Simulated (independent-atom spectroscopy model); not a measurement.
# Angle-resolved photoemission from 1.8 nm CaF₂ on Si

Calculated: angle-resolved photoelectron peak ratio of a uniform film on a substrate, with effective attenuation lengths from TPP-2M inelastic mean free paths (nominal band gaps) corrected for elastic scattering by the single-scattering albedo, Dirac-Hartree-Slater cross sections, magic-angle geometry in the dipole approximation. Angles are from the surface normal. Film CaF₂ (3.05 g/cm³) on Si (2.33 g/cm³), photon energy 1486.7 eV, peaks F 1s (film) and Si 2s (substrate).

Attenuation lengths: 2.11 nm for the film peak in the film, 3.29 nm for the substrate peak in the film and 2.75 nm in the substrate.

The ratio is R = R∞·[1 − exp(−d/(L_f cos θ))]/exp(−d/(L_s cos θ)), with L_f and L_s the first two lengths and R∞ = 3.350 the ratio of the bulk signals, which holds the third.

```
emission angle (°)  film/substrate ratio
                 0                  3.32
                10                  3.38
                20                  3.58
                30                  3.95
                40                  4.60
                45                  5.09
                50                  5.77
                55                  6.73
```
